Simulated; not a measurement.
AlP:
```
AlP
1.0
    0.00000     2.73931     2.73931
    2.73931     0.00000     2.73931
    2.73931     2.73931     0.00000
P Al
1 1
Direct
  0.75000   0.75000   0.75000
  0.00000   0.00000   0.00000
```

x, y and z are the axes in which the lattice vectors are written.

Give the high-frequency dielectric tensor and the Born effective charge tensors of the independent atoms from DFPT, plane-wave PAW r²SCAN.


ε∞:
```
7.32  0.00  0.00
0.00  7.32  0.00
0.00  0.00  7.32
```
Z* of atom 1 (P), rows: field, columns: displacement, in e:
```
-2.25   0.00   0.00
 0.00  -2.25   0.00
 0.00   0.00  -2.25
```
Z* of atom 2 (Al), rows: field, columns: displacement, in e:
```
2.25  0.00  0.00
0.00  2.25  0.00
0.00  0.00  2.25
```

Static charges for comparison (Bader): P1 -2.19, Al2 +2.19 e. Born charges measure polarisation by displacement and can exceed these by far.

Space group F-43m (zinc blende). The cell was relaxed with r²SCAN under the symmetry of its start; phonons on a q-mesh show no instability.

Potentials: the later of the program's two PAW sets.
